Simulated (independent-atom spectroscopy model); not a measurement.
## X-ray reflectivity of W / GaAs

Calculated: specular X-ray reflectivity by Parratt recursion with Névot-Croce roughness and Henke factors; no beam divergence or background; θ is the grazing angle of incidence, not 2θ. Photon energy 8047.8 eV; layers from the top.

```tsv
layer	density (g/cm³)	thickness (nm)	roughness of its top (nm)
W	19.2	1.67	0.15
GaAs	5.32	substrate	0.56
```

(θ (°), log₁₀ R): (0.100, -0.02), (0.150, -0.03), (0.200, -0.04), (0.250, -0.05), (0.300, -0.11), (0.350, -0.49), (0.400, -0.69), (0.450, -0.85), (0.500, -0.97), (0.550, -1.09), (0.600, -1.19), (0.650, -1.29), (0.700, -1.38), (0.750, -1.47), (0.800, -1.55), (0.850, -1.63), (0.900, -1.71), (0.950, -1.79), (1.000, -1.87), (1.050, -1.95), (1.100, -2.03), (1.150, -2.10), (1.200, -2.18), (1.250, -2.26), (1.300, -2.33), (1.350, -2.41), (1.400, -2.49), (1.450, -2.57), (1.500, -2.65), (1.550, -2.73), (1.600, -2.81), (1.650, -2.89), (1.700, -2.97), (1.750, -3.04), (1.800, -3.12), (1.850, -3.20), (1.900, -3.28), (1.950, -3.36), (2.000, -3.43), (2.050, -3.51), (2.100, -3.58), (2.150, -3.64), (2.200, -3.71), (2.250, -3.77), (2.300, -3.83), (2.350, -3.88), (2.400, -3.93), (2.450, -3.98), (2.500, -4.02), (2.550, -4.06), (2.600, -4.09), (2.650, -4.13), (2.700, -4.16), (2.750, -4.19), (2.800, -4.22), (2.850, -4.25), (2.900, -4.28), (2.950, -4.31), (3.000, -4.34), (3.050, -4.37)

The reflectivity stays below one half from 0.35° on. Away from its ends the grid shows no minima deeper than 0.02 in log₁₀ R, and log₁₀ R is -4.4 at 3.05°.
